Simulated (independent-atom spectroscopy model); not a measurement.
Calculated for a thin film: kinematic factor at the mean atomic weight, Rutherford cross section in the laboratory frame with L'Ecuyer screening, area = atoms × cross section. Energy loss, isotope splitting and nuclear resonances are left out, resolution is ideal, and atoms about as light as the ion give no peak. Conditions: 1 MeV ⁴He ions, scattering angle 170°.

Question: Which composition gives this spectrum?

| energy (keV) | relative intensity |
| --- | --- |
| 553 | 8.2 |
| 840 | 100.0 |

In this model the signal per atom, relative to the largest, is 0.103 for the peak at 553, 1.00 for the peak at 840.

A. ZrAl₂
B. Zr₂Al
C. Zr₅Al₄
D. Zr₂Al₃

Answer: C. Assignments: 553 Al, 840 Zr. Intensity over signal per atom gives Al 8.2/0.103 ≈ 80, Zr 100.0/1.00 ≈ 100, in the ratio 4 : 5.
